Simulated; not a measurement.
WC-type AcSb

Level of theory: DFT, PBEsol, scalar-relativistic, no spin polarisation; plane waves to 600 eV with PAW datasets, 8×8×8 k-mesh, Gaussian smearing of 0.05 eV. The datasets are the program's generated set soft_2.

```xyz
2
Lattice="4.5671 0.0000 0.0000 -2.2835 3.9552 0.0000 0.0000 0.0000 4.2060" Properties=species:S:1:pos:R:3 pbc="T T T"
Ac    0.0000    0.0000    0.0000
Sb    2.2835    1.3184    2.1030
```

The cell came from substitution into a structure type; whether the compound takes it is for experiment to say.

The cell is relaxed to zero pressure at this level.

```yaml
Space_group: P-6m2 (No. 187)
Volume: 37.99 Å³/atom
Band_gap: zero (semimetal)
Formation_energy_from_the_elements_0_K_uncorrected: -0.99 eV/atom
```

**Question.** What does PBEsol give for the density of states at the Fermi level?

**Answer.** about 0.002 states/(eV·atom) (so small a value isn't resolved on this mesh).

**Question.** Fill in the f electrons (orthogonalised atomic orbitals) (PBEsol).

**Answer.** Ac 0.41.

**Question.** Estimate the bulk modulus (Birch–Murnaghan) at this level of theory (PBEsol).

**Answer.** 48 GPa.

Formal charges Ac³⁺, Sb³⁻ balance and leave closed shells on every ion, yet the run finds no gap: the anions' valence bands overlap the cations' empty bands. Semilocal functionals make gaps too small, by up to about 1 eV in such compounds, so the real crystal may have a narrow gap or be a semimetal.

These numbers lack spin–orbit coupling.

Wall time of the runs with 2 atoms in the input, where recorded: PBEsol fixed-volume relaxation (4 runs), 13 to 16 s each; PBEsol single point, 28 s. They ran on 4 threads of Arm Neoverse V1. Launch command: `dft run input.yaml --threads 4 --pin off --max-ram 4096MiB --backend cpu --events-out ev --progress --plain --runs-dir out`. Each time covers all that its run computed. The hosts were shared with other jobs. The program was a development build.
